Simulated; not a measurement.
**Computed properties of F**

F:
```xyz
4
Lattice="2.5488 1.6964 0.0000 -2.5488 1.6964 0.0000 -0.0655 0.0000 6.5852" Properties=species:S:1:pos:R:3 pbc="T T T"
F      1.2439     1.1657     2.6686
F     -1.3095     2.2272     3.9166
F     -1.2767     1.1657     0.6240
F      1.2112     2.2272     5.9613
```

Space group C2/c (No. 15); conventional cell a = 5.0976 Å, b = 3.3929 Å, c = 6.5856 Å, α = γ = 90.00°, β = 90.57°.

Method: r²SCAN (plane waves, PAW). Structure relaxed to zero pressure with the same functional. Other levels are named where they apply.

**Cell and energy**

```json
{
  "volume_per_atom": "14.24 Å³",
  "density": "2.22 g/cm³"
}
```

**Electronic structure**

```json
{
  "band_gap": "3.97 eV (direct)",
  "valence_band_maximum": "at Γ",
  "conduction_band_minimum": "at Γ"
}
```

The cell was relaxed with r²SCAN under the symmetry of its start. The substance is a gas or liquid at ambient conditions; this is its low-temperature solid. A crystal of weakly bound molecules computed without a dispersion correction: the cell and the soft elastic constants depend strongly on that.

Potentials: the later of the program's two PAW sets.
